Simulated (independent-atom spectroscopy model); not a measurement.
**X-ray fluorescence of BiSCl**

Material: BiSCl, density 5.936 g/cm³ (from a cell in the Crystallography Open Database). Calculated with the Sherman equation for a thick sample under monochromatic light: primary fluorescence only, ideal detector. Only a fixed set of main lines is modelled (Kα, Kβ; from Sc Lℓ, Lη, Lα, Lβ1-4,6,15, Lγ1-3; from Gd Mα and Mβ, which are rough), and Siegbahn partners within 80 eV are merged at their weighted mean. Lines under 1 keV or 0.3 % are left out.

Conditions: 40 keV photons, incidence 30°, take-off 60° from the surface.

```csv
energy (keV),assignment,relative intensity,depth (μm)
2.422,"Bi Mα1,2",2.7,1.9
2.525,Bi Mβ,1.3,1.6
9.419,Bi Lℓ,4.4,9.4
10.731,Bi Lα2,11.1,12
10.839,Bi Lα1,100.0,13
11.712,Bi Lη,2.0,15
12.480,Bi Lβ6,2.0,17
12.691,Bi Lβ4,13.1,18
12.976,"Bi Lβ2,15",31.0,18
13.024,Bi Lβ1,92.0,18
13.211,Bi Lβ3,15.1,19
15.248,Bi Lγ1,13.9,14
15.582,Bi Lγ2,2.7,14
15.709,Bi Lγ3,3.2,14
```

The depth is the 1/e sampling depth of each line in this geometry.

No peak is listed for S, Cl: its lines are not excited, lie outside the range or fall under the cut.
